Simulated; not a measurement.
Clean, relaxed (100) surface of YTl, space group Pm-3m (No. 221) (top face towards +c; atoms held fixed, by place in the list: 1, 2):

```xyz
4
Lattice="3.7819 0.0000 0.0000 0.0000 3.7819 0.0000 0.0000 0.0000 22.6729" Properties=species:S:1:pos:R:3 pbc="T T T"
Y     1.8910    1.8910    8.5000
Tl    0.0000    0.0000   10.3910
Y     1.8910    1.8910   12.3276
Tl    0.0000    0.0000   14.0673
```

These are results of DFT r2SCAN, scalar-relativistic, plane waves, PAW, not measurements. Cutoff 500 eV; k points 8×8×1 on the computed 4-atom cell (Γ-centred); Gaussian smearing, width 0.10 eV; no spin polarisation. The cell repeats along c with a dipole correction in the vacuum.

The adsorption energy is E(slab + adsorbate) − E(slab) − E(free adsorbate, spin-polarised where open-shell). With the adsorbate the cell is lengthened along c to keep the vacuum.

Question: CH is put at the hollow (over Y) at (0.50, 0.50) site, one adsorbate per 14.3 Å². What structure does it relax to?

Answer: E_ads = -4.45 eV. Contacts: C–Y 2.22 Å, C–Tl 2.69 Å. Bonds within the adsorbate: C–H 1.10 Å.

```xyz
6
Lattice="3.7819 0.0000 0.0000 0.0000 3.7819 0.0000 0.0000 0.0000 25.7729" Properties=species:S:1:pos:R:3 pbc="T T T"
Y     1.8910    1.8910    8.5000
Tl    0.0000    0.0000   10.3910
Y     1.8910    1.8910   12.3090
Tl    0.0000    0.0000   14.2273
C     1.8910    1.8910   14.5289
H     1.8910    1.8910   15.6276
```

Each end is the local minimum or symmetric point that its start leads to. The slab is only 5.7 Å thick, so the energies aren't converged with thickness.

For at least one of the starts the bottom face's work function also shifts by over 0.1 eV: the slab is too thin to screen the adsorbate, so the work functions aren't converged with thickness.

The adsorbed runs have no spin polarisation, so weakly bound open-shell ends lie too high.

Wall time of the runs, where recorded: r2SCAN cell relaxation (2 atoms), 44 s on one thread of Arm Neoverse V1; r2SCAN relaxation (5 runs, 2 to 6 atoms), 2 to 9.5 min each on 1 to 4 threads (processor not recorded). This isn't a like-for-like benchmark. Some hosts were shared, and the program was a development build.
